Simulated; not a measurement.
MgS (rock salt)

```
CELL_PARAMETERS angstrom
      0.00000     2.61486     2.61486
      2.61486     0.00000     2.61486
      2.61486     2.61486     0.00000
ATOMIC_POSITIONS crystal
  Mg 0.50000 0.50000 0.50000
  S  0.00000 0.00000 0.00000
```

Computed with PBE (plane waves to 420 eV, PAW, scalar-relativistic). Harmonic phonons by density-functional perturbation theory on a 10×10×10 k mesh, in cm⁻¹; i marks imaginary ones, q is in fractions of the reciprocal vectors of the cell shown, and the three acoustic modes at Γ are left out. The non-analytic (LO-TO) term is not included, so polar modes at Γ have their transverse values. MgS was relaxed with its symmetry unable to fall. The relaxation of MgS began in P3_121 and ended in this group.

Task: Does any mode at Γ, L = (0.5, 0.0, 0.0), X = (0.5, 0.5, 0.0) come out imaginary?

Result: No imaginary mode at these points (lowest 126 cm⁻¹ at X = (0.5, 0.5, 0.0)); other wave vectors were not tested.

Task: List the wavenumbers at Γ, L = (0.5, 0.0, 0.0), X = (0.5, 0.5, 0.0), with degeneracies.

Result: 
```tsv
q	wavenumbers (cm⁻¹)
Γ	224 (×3)
L = (0.5, 0.0, 0.0)	169 (×2), 193 (×2), 291, 355
X = (0.5, 0.5, 0.0)	126 (×2), 182, 252 (×2), 292
```
